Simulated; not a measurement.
A starting guess for AgI:

```xyz
2
Lattice="0.0000 3.2496 3.2496 3.2496 0.0000 3.2496 3.2496 3.2496 0.0000" Properties=species:S:1:pos:R:3 pbc="T T T"
Ag     4.8743     4.8743     4.8743
I      0.0000     0.0000     0.0000
```

Q: What pressure does DFT-PBEsol with PAW potentials find here?

A: -0.7 GPa.

Q: Cell and atoms are relaxed under the start's symmetry. What changes?

A: The volume shrinks by 2.2 % and the energy changes by -2 meV/atom; space group F-43m. Structure at the end of this first relaxation, on a coarse k-mesh:
```xyz
2
Lattice="0.0000 3.2256 3.2256 3.2256 0.0000 3.2256 3.2256 3.2256 0.0000" Properties=species:S:1:pos:R:3 pbc="T T T"
Ag     4.8384     4.8384     4.8384
I      0.0000     0.0000     0.0000
```

Symmetry was held in the PBEsol relaxation. The run is not spin-polarised. Scalar-relativistic: spin–orbit coupling is off unless named, which matters more the heavier the elements.

Potentials: the later of the program's two PAW sets.
